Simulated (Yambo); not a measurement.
Yambo run on GeSi (zinc blende, space group F-43m, No. 216). The wavefunctions are PBE (stringent potentials; pw.x of Quantum ESPRESSO, ONCV potentials, no spin-orbit coupling) ones on a 4×4×4 mesh (13 occupied bands); a = b = c = 3.9162 Å, α = β = γ = 60.00°.

Yambo input:

```
rim_cut
HF_and_locXC
RandQpts= 1000000
RandGvec= 1 Ry
EXXRLvcs= 124 Ry
VXCRLvcs= 496 Ry
% QPkrange
 1 | 1 | 13 | 14 |
 3 | 3 | 13 | 14 |
 7 | 7 | 13 | 14 |
 8 | 8 | 13 | 14 |
%
```

k points by index: 1 = Γ, 3 = L, 7 = X, 8 = W.

Table of the .hf output:

```
#    K-point    Band    Eo [eV]    Ehf [eV]    Vxc [eV]    Vnlxc [eV]
#
    1    13    0.000000    -1.393929    -12.53116    -13.92509
    1    14    1.674232    6.285253    -13.33891    -8.727885
    3    13    -1.319616    -3.226408    -12.02212    -13.92891
    3    14    0.888276    4.863797    -11.42411    -7.448585
    7    13    -2.989807    -5.586261    -11.33555    -13.93201
    7    14    0.609391    4.345569    -9.670218    -5.934040
    8    13    -3.865531    -6.554356    -10.59586    -13.28468
    8    14    4.421177    9.573565    -11.04984    -5.897457
```
Exchange alone, without screening.

Geometry relaxed with PBEsol.

The structure is a Materials Project entry; no match was found in the copy of COD used, and its stability was not checked.
